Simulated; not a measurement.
# Co: computed property card

Co:
```yaml
crystal:
  lattice:
    - [0.00000, 1.75590, 1.75590]
    - [1.75590, 0.00000, 1.75590]
    - [1.75590, 1.75590, 0.00000]
  atoms:
    - { symbol: Co, position: [0.00000, 0.00000, 0.00000] }
```
The run is spin-polarised; directions of the spins, atom by atom: ↑.

Space group Fm-3m (No. 225), fcc (Cu type); conventional cell a = b = c = 3.512 Å, α = β = γ = 90.00°.

Method: DFT-r²SCAN with PAW potentials. Geometry: relaxed at this level of theory. Other levels are named where they apply.

Cell and energy:

```yaml
volume_per_atom: 10.83 Å³
density: 9.04 g/cm³
```

Electronic structure:

```yaml
electronic_character: metallic (no gap)
Density of states at the Fermi level: 0.62 states/eV per atom (mean over ±0.08 eV)
```

Magnetism:

```yaml
magnetic_order: ferromagnetic
net_moment: 1.84 μB per atom
```

This is a known high-temperature phase of the composition, computed here at zero pressure and temperature. Symmetry was held in the r²SCAN relaxation; its stability against distortions is not shown here. Magnetic state: ferromagnetic, chosen from 3 collinear starts compared on coarse meshes (ties went to the first, and starts can fall back to one state), not a proven ground state. Other orbital occupations within this spin state were not tried. For itinerant 3d metals, meta-GGAs of the SCAN family and hybrids are commonly reported to give too large moments.

Potentials: the earlier of the program's two PAW sets. The files were generated under PBE; for other functionals the program regenerates the frozen cores, and for LDA and PBEsol the local potential too.
